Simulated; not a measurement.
# Property card for two-dimensional CuF$_{2}$

CuF$_{2}$:
```yaml
crystal:
  lattice:
    - [3.72407, 0.00000, 0.00000]
    - [0.00000, 3.72407, 0.00000]
    - [0.00000, 0.00000, 26.00000]
  atoms:
    - { symbol: Cu, position: [0.00000, 0.00000, 0.50000] }
    - { symbol: F, position: [0.00000, 0.50000, 0.50000] }
    - { symbol: F, position: [0.50000, 0.00000, 0.50000] }
```
The run is spin-polarised; directions of the spins, atom by atom: ↑ 0 0.
Free-standing layer in the xy plane with vacuum along z and no interaction between images.

Method: plane-wave PAW r²SCAN+D4. Lattice and atoms are relaxed at this level; other levels are named.

### Structure

| Item | Result |
|---|---|
| In-plane lattice | a = 3.724 Å |
| Distance between the outermost nuclei | 0.00 Å |

### Electronic structure

| Quantity | Result |
|---|---|
| Electronic character | metallic |
| Work function | 6.02 eV |

### Magnetism

| Property | Result |
|---|---|
| Magnetic order | ferromagnetic |
| Net moment | 0.31 μB per atom |

Space group P4/mmm. The layer was typed in or built on a layer type; whether it exists free-standing was not checked. It is flat by the symmetry kept. The cell was relaxed with r²SCAN+D4 under the symmetry of its start; its stability against distortions is not shown here. Magnetic state: ferromagnetic, the only order run, not a proven ground state. The cell computed holds one magnetic atom, so no antiferromagnetic order was within reach. Other orbital occupations within this spin state were not tried. No Hubbard U is applied. The compound may be a true metal, but semilocal functionals without U, or a wrong spin order, can also close a gap.

Potentials: the later of the program's two PAW sets.
